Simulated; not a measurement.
A plane-wave DFT run (scalar-relativistic PAW potentials unless the input names others): input and command.

```yaml
crystal:
  lattice:
    - [2.480263, -2.4924255387, 0.0]
    - [2.480263, 2.4924255387, 0.0]
    - [0.0, 0.0, 5.6953335863]
  atoms:
    - { symbol: Te, position: [0.0, 0.0, 0.026337351], spin: 2.0 }
    - { symbol: Pd, position: [0.5, 0.5, 0.74809] }
    - { symbol: Pd, position: [0.0, 0.0, 0.5] }
    - { symbol: Pd, position: [0.5, 0.5, 0.25191] }
basis:
  ecutwfc: 420
kpoints:
  mp_grid: { grid: [10, 10, 6] }
hamiltonian:
  xc: pbe
scf:
  occupations: { method: gaussian, width: 0.1 }
  max_iter: 100
output:
  forces: true
  eigenvalues: true
  stress: true
```

```bash
dft run input.yaml --threads 1 --pin off --max-ram 1331MiB --backend cpu --events-out ev --progress --plain --runs-dir out
```

Task: What is wrong with this input?

Result: The program refuses it, because of a moment without spin polarisation (crystal.atoms[0].spin: not typed → 2.0). Without that key it is accepted.

Abridged log:
```
Error: inconsistent input (magnetization.spin_polarized): false but per-atom `spin:`, `per_species`, `initial_magnetization`, `magnetic_field`, or `spin_locking` is set
```